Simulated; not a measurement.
BeF2 (fluorite) (r2SCAN geometry), in the program:

```cif
data_structure
_symmetry_space_group_name_H-M 'Fm-3m'
_symmetry_Int_Tables_number 225
_cell_length_a 4.5220
_cell_length_b 4.5220
_cell_length_c 4.5220
_cell_angle_alpha 90.000
_cell_angle_beta 90.000
_cell_angle_gamma 90.000
_cell_volume 92.47
loop_
_atom_site_label
_atom_site_type_symbol
_atom_site_symmetry_multiplicity
_atom_site_Wyckoff_symbol
_atom_site_fract_x
_atom_site_fract_y
_atom_site_fract_z
_atom_site_occupancy
Be1 Be 4 a 0.00000 0.00000 0.00000 1
F1 F 8 c 0.25000 0.75000 0.75000 1
```

G0W0@PBE with 126 empty bands, a screening cutoff of 180 eV and a 6×6×6 mesh (PAW, contour deformation) gives 9.640 eV over the mesh points, from a PBE gap of 6.410 eV; it sums over 134 bands with 137 plane waves in the screening and a wave cutoff of 420 eV. No extrapolation in bands, cutoff or mesh was made for G0W0. Spin-unpolarised throughout. Whether this structure exists isn't addressed.

Problem. Estimate the gap with frequency model Godby-Needs pole.

Solution. 9.582 eV (-0.058 eV), from a Kohn-Sham gap of 6.410 eV.

Problem. Estimate the gap with empty bands 245, screening cutoff 260 eV.

Solution. 9.776 eV (+0.136 eV), from a Kohn-Sham gap of 6.410 eV.

Problem. Another run gave a Kohn-Sham gap of 7.339 eV and a G0W0 gap of 10.099 eV, summing over 134 bands with 137 plane waves in the screening and a wave cutoff of 500 eV. What was changed?

Solution. Starting point r2SCAN, with them a wave cutoff of 500 eV. The Kohn-Sham gap has moved while bands and screening basis stay; the higher wave cutoff is that of a meta-GGA.

Problem. Another run gave a Kohn-Sham gap of 6.410 eV and a G0W0 gap of 9.414 eV, summing over 60 bands with 59 plane waves in the screening and a wave cutoff of 420 eV. What was changed?

Solution. Empty bands 52, screening cutoff 100 eV. 

Timing: 5 timed runs behind this (inputs of 3 atoms) needed 3.3 to 13 s of wall time each (median 5.2 s), on one NVIDIA H100 GPU, with 2 threads of AMD EPYC 7R13 (Zen 3). The hosts were shared, and the program was a development build.
